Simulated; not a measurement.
RaSn₃ (AuCu3-type structure)

The computed numbers are results of PBEsol, scalar-relativistic (no spin polarisation) in a plane-wave PAW code at 600 eV, 6×6×6 k-mesh, Gaussian smearing of 0.05 eV; PAW files: the program's generated set soft_2.

```cif
data_structure
_symmetry_space_group_name_H-M 'Pm-3m'
_symmetry_Int_Tables_number 221
_cell_length_a 4.9899
_cell_length_b 4.9899
_cell_length_c 4.9899
_cell_angle_alpha 90.000
_cell_angle_beta 90.000
_cell_angle_gamma 90.000
_cell_volume 124.24
loop_
_atom_site_label
_atom_site_type_symbol
_atom_site_symmetry_multiplicity
_atom_site_Wyckoff_symbol
_atom_site_fract_x
_atom_site_fract_y
_atom_site_fract_z
_atom_site_occupancy
Ra1 Ra 1 a 0.00000 0.00000 0.00000 1
Sn1 Sn 3 c 0.00000 0.50000 0.50000 1
```

The start was a prototype's sites filled with these elements, not a measured cell.

Question: Which orbitals carry the states at the Fermi level, and how many states are there?

Answer: Within 0.1 eV of it: Sn 5p 89 %, Sn 5s 9 % (shares among the projected shells). The density of states at the Fermi level is about 0.72 states/eV per cell, averaged over 0.3 eV.

Density of states (tetrahedra, averaged over 0.4 eV; states/eV per cell of 4 atoms; energy in eV from the Fermi level; projections on Löwdin-orthogonalised atomic orbitals, summed over sites):

| E | total | Sn 5p | Sn 5s | Ra 7s | Ra 6p | Ra 6s |
| --- | --- | --- | --- | --- | --- | --- |
| -5.65 | 1.79 | 0.20 | 1.51 | 0.00 | 0.05 | 0.00 |
| -5.25 | 1.13 | 0.07 | 1.03 | 0.00 | 0.01 | 0.00 |
| -4.85 | 0.04 | 0.00 | 0.04 | 0.00 | 0.00 | 0.00 |
| -4.45 | 0.00 | 0.00 | 0.00 | 0.00 | 0.00 | 0.00 |
| -4.05 | 0.00 | 0.00 | 0.00 | 0.00 | 0.00 | 0.00 |
| -3.65 | 0.07 | 0.06 | 0.00 | 0.00 | 0.00 | 0.00 |
| -3.25 | 0.46 | 0.39 | 0.03 | 0.02 | 0.01 | 0.01 |
| -2.85 | 1.74 | 1.44 | 0.11 | 0.11 | 0.03 | 0.03 |
| -2.45 | 1.56 | 1.29 | 0.13 | 0.06 | 0.02 | 0.02 |
| -2.05 | 2.42 | 2.03 | 0.17 | 0.07 | 0.07 | 0.02 |
| -1.65 | 3.01 | 2.66 | 0.11 | 0.02 | 0.09 | 0.01 |
| -1.25 | 4.04 | 3.46 | 0.15 | 0.01 | 0.19 | 0.00 |
| -0.85 | 3.23 | 2.66 | 0.26 | 0.02 | 0.09 | 0.01 |
| -0.45 | 2.88 | 2.31 | 0.28 | 0.02 | 0.04 | 0.01 |
| -0.05 | 0.82 | 0.66 | 0.07 | 0.01 | 0.01 | 0.00 |
| 0.35 | 2.77 | 2.21 | 0.25 | 0.01 | 0.04 | 0.00 |
| 0.75 | 2.21 | 1.76 | 0.19 | 0.01 | 0.02 | 0.00 |
| 1.15 | 2.79 | 2.20 | 0.24 | 0.02 | 0.03 | 0.00 |
| 1.55 | 2.14 | 1.66 | 0.18 | 0.02 | 0.01 | 0.00 |
| 1.95 | 2.04 | 1.58 | 0.14 | 0.01 | 0.01 | 0.00 |
| 2.35 | 1.67 | 1.28 | 0.09 | 0.02 | 0.01 | 0.00 |
| 2.75 | 2.21 | 1.62 | 0.09 | 0.04 | 0.01 | 0.00 |
| 3.15 | 2.78 | 1.74 | 0.07 | 0.11 | 0.01 | 0.00 |
| 3.55 | 3.57 | 1.77 | 0.06 | 0.18 | 0.01 | 0.00 |
| 3.95 | 4.56 | 1.74 | 0.05 | 0.35 | 0.01 | 0.01 |
| 4.35 | 3.76 | 1.49 | 0.04 | 0.23 | 0.01 | 0.01 |
| 4.75 | 3.94 | 1.30 | 0.05 | 0.21 | 0.01 | 0.01 |
| 5.15 | 3.08 | 0.38 | 0.04 | 0.14 | 0.01 | 0.00 |

Spin–orbit coupling, which matters for such heavy elements, is left out.

Timing: the PBEsol single point behind this (4 atoms in its input) took 16 s of wall time on 4 threads (processor not recorded). The program was a development build.
